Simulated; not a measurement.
The cell whose phonons are given is a generated cell of Ir: the first start was made by placing the elements on the sites of a structure type, and the end was not matched to a known phase here, so it may be hypothetical. Known forms of Ir include space group No. 225.

Phonons of a relaxed structure of Ir by density-functional perturbation theory (low response-accuracy setting, no LO–TO term) at Γ and zone-boundary points with q components 0 or ½ of the primitive reciprocal vectors. Computed with r2SCAN (plane waves to 500 eV, PAW, scalar-relativistic). Γ-centred k-mesh 16×16×16, Fermi–Dirac smearing 0.05 eV. The values are rounded to 5 cm⁻¹; in metals and narrow-gap cells they move by 10 % and more with mesh and smearing.

```
CELL_PARAMETERS angstrom
     -2.40988     2.40988     1.36968
      2.40988    -2.40988     1.36968
      2.40988     2.40988    -1.36968
ATOMIC_POSITIONS crystal
  Ir 0.75000 0.25000 0.50000
  Ir 0.00000 0.00000 0.00000
```

Space group I4₁/amd (No. 141), AFLOW prototype A_tI4_141_a (A5, as in Sn).

```json
[
 {"q": "Γ", "wavenumbers (cm⁻¹; i marks imaginary)": "0 (×3), 145, 190 (×2)"},
 {"q": "N (½, 0, 0)", "wavenumbers (cm⁻¹; i marks imaginary)": "45i, 75, 80, 170, 175, 190"},
 {"q": "X (½, ½, 0)", "wavenumbers (cm⁻¹; i marks imaginary)": "40i (×2), 145 (×2), 170 (×2)"},
 {"q": "M (½, ½, ½)", "wavenumbers (cm⁻¹; i marks imaginary)": "40 (×2), 95 (×2), 200 (×2)"}
]
```

Weak imaginary modes at N (½, 0, 0) (45i cm⁻¹), X (½, ½, 0) (40i cm⁻¹); so soft a mode may come from the choice of k-mesh and smearing or the low response accuracy, and no lower structure confirms it here.

The run was made without spin polarisation.
